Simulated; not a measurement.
YbSi$_{2}$Rh$_{2}$:
```cif
data_Rh2Si2Yb
_chemical_formula_sum 'Yb1 Si2 Rh2'
_space_group_name_H-M_alt 'P 1'
_space_group_IT_number 1
_cell_length_a 5.73198
_cell_length_b 5.73198
_cell_length_c 5.73198
_cell_angle_alpha 138.705
_cell_angle_beta 138.705
_cell_angle_gamma 59.825
loop_
_space_group_symop_operation_xyz
  'x, y, z'
loop_
_atom_site_label
_atom_site_type_symbol
_atom_site_fract_x
_atom_site_fract_y
_atom_site_fract_z
_atom_site_occupancy
Yb1 Yb 0.00000 0.00000 0.00000 1
Si1 Si 0.62419 0.62419 0.00000 1
Si2 Si 0.37581 0.37581 0.00000 1
Rh1 Rh 0.25000 0.75000 0.50000 1
Rh2 Rh 0.75000 0.25000 0.50000 1
```

Relaxed with r²SCAN.

### Question
Which orbitals make up the states near the Fermi level in r²SCAN (plane waves, PAW)?

### Answer
Within 0.5 eV of the Fermi level: Yb 4f 88 %, Rh 4d 5 %. Projections are on Löwdin-orthogonalised atomic valence shells; empty p or d shells of many metals are not among them.

### Question
Tabulate the density of states.

### Answer
States/eV per cell of 5 atoms, in 0.25 eV bins, energy from the Fermi level.

| E (eV) | total | Rh 4d | Yb 4f | Si 3p |
|---|---|---|---|---|
| -7.85 | 1.10 | 0.32 | 0.01 | 0.11 |
| -7.60 | 0.15 | 0.05 | 0.00 | 0.01 |
| -7.35 | 0.00 | 0.00 | 0.00 | 0.00 |
| -7.10 | 0.00 | 0.00 | 0.00 | 0.00 |
| -6.85 | 0.00 | 0.00 | 0.00 | 0.00 |
| -6.60 | 0.06 | 0.02 | 0.00 | 0.02 |
| -6.35 | 0.73 | 0.36 | 0.00 | 0.27 |
| -6.10 | 2.06 | 0.90 | 0.00 | 0.79 |
| -5.85 | 3.47 | 1.42 | 0.01 | 1.34 |
| -5.60 | 3.26 | 1.43 | 0.01 | 1.21 |
| -5.35 | 3.35 | 1.84 | 0.01 | 1.08 |
| -5.10 | 3.70 | 2.27 | 0.01 | 1.09 |
| -4.85 | 3.53 | 2.37 | 0.01 | 0.90 |
| -4.60 | 4.16 | 2.68 | 0.01 | 1.15 |
| -4.35 | 3.67 | 2.50 | 0.01 | 0.81 |
| -4.10 | 8.64 | 6.07 | 0.03 | 1.64 |
| -3.85 | 7.62 | 5.46 | 0.03 | 1.35 |
| -3.60 | 4.09 | 2.73 | 0.02 | 0.82 |
| -3.35 | 5.19 | 3.80 | 0.03 | 0.83 |
| -3.10 | 4.81 | 3.46 | 0.03 | 0.83 |
| -2.85 | 5.29 | 4.04 | 0.04 | 0.71 |
| -2.60 | 6.75 | 5.40 | 0.06 | 0.73 |
| -2.35 | 5.82 | 4.75 | 0.07 | 0.58 |
| -2.10 | 5.49 | 4.62 | 0.07 | 0.47 |
| -1.85 | 2.73 | 2.01 | 0.05 | 0.42 |
| -1.60 | 2.28 | 1.47 | 0.05 | 0.46 |
| -1.35 | 1.50 | 0.76 | 0.05 | 0.38 |
| -1.10 | 3.11 | 1.34 | 0.16 | 0.65 |
| -0.85 | 2.46 | 0.83 | 0.40 | 0.55 |
| -0.60 | 3.15 | 0.58 | 1.50 | 0.46 |
| -0.35 | 50.25 | 0.76 | 48.54 | 0.40 |
| -0.10 | 5.06 | 0.55 | 3.61 | 0.40 |
| 0.15 | 2.19 | 0.63 | 0.54 | 0.43 |
| 0.40 | 2.76 | 1.10 | 0.23 | 0.66 |
| 0.65 | 2.29 | 0.99 | 0.10 | 0.60 |
| 0.90 | 3.25 | 1.48 | 0.06 | 0.79 |
| 1.15 | 2.69 | 1.12 | 0.05 | 0.66 |
| 1.40 | 1.89 | 0.65 | 0.03 | 0.50 |
| 1.65 | 1.56 | 0.48 | 0.02 | 0.43 |
| 1.90 | 1.45 | 0.39 | 0.02 | 0.42 |
| 2.15 | 1.41 | 0.33 | 0.02 | 0.42 |
| 2.40 | 1.03 | 0.23 | 0.01 | 0.29 |
| 2.65 | 0.91 | 0.19 | 0.01 | 0.26 |
| 2.90 | 1.10 | 0.19 | 0.01 | 0.28 |
| 3.15 | 1.16 | 0.16 | 0.01 | 0.25 |
| 3.40 | 1.22 | 0.15 | 0.01 | 0.25 |
| 3.65 | 2.57 | 0.31 | 0.01 | 0.60 |
| 3.90 | 2.05 | 0.21 | 0.01 | 0.53 |
| 4.15 | 1.63 | 0.15 | 0.00 | 0.35 |
| 4.40 | 1.87 | 0.15 | 0.00 | 0.31 |
| 4.65 | 2.93 | 0.20 | 0.00 | 0.38 |

Space group I4/mmm. The workflow started from a Materials Project entry (that database holds measured and hypothetical structures alike); the Crystallography Open Database copy checked does not list it. Its standing as an ambient phase is unchecked. The cell was relaxed with r²SCAN under the symmetry of its start; whether a distortion lowers the energy is not shown. The run is not spin-polarised, so the local 4f moment that Yb carries in the real compound could not form. Spin–orbit coupling, which splits the 4f levels strongly, is left out too, so the single 4f peak just below the Fermi level belongs to this treatment and is no guide to the measured spectrum. The 4f shell is in the valence. No Hubbard U is applied. Spin–orbit coupling is left out wherever it is not named.

Potentials: the later of the program's two PAW sets.
